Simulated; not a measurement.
The relaxed structure here is a generated cell of Ru: the first start was made by placing the elements on the sites of a structure type, and the end was not matched to a known phase here, so it may be hypothetical. Known forms of Ru include space group No. 194.

A relaxed structure of Ru. Space group I4/mmm (No. 139), AFLOW prototype A_tI2_139_a (A_a). Method: r2SCAN (plane waves to 500 eV, PAW, scalar-relativistic).

Space group I4/mmm (No. 139); a = 3.1995 Å, b = 3.1995 Å, c = 2.7286 Å, α = 90.00°, β = 90.00°, γ = 90.00°

```csv
atom,site,symmetry,x,y,z
Ru,2a,4/mmm,0.0000,0.0000,0.0000
```
(The calculation used a cell of 1 atom; values per cell refer to that cell.)

```yaml
volume_per_atom: 13.97 Å³
density: 12.02 g/cm³
band_gap: no gap (metallic)
Density of states at the Fermi level: about 2.5 states/eV/atom (0.05 eV Fermi–Dirac broadening, 22×22×22 k-mesh)
shortest_distances: Ru–Ru 2.64 Å
k-mesh: 22×22×22
```

The run was done without spin polarisation, so it doesn't tell whether this form of Ru is magnetic.

The run could not lose the symmetry of its start, so the end can be a saddle point.
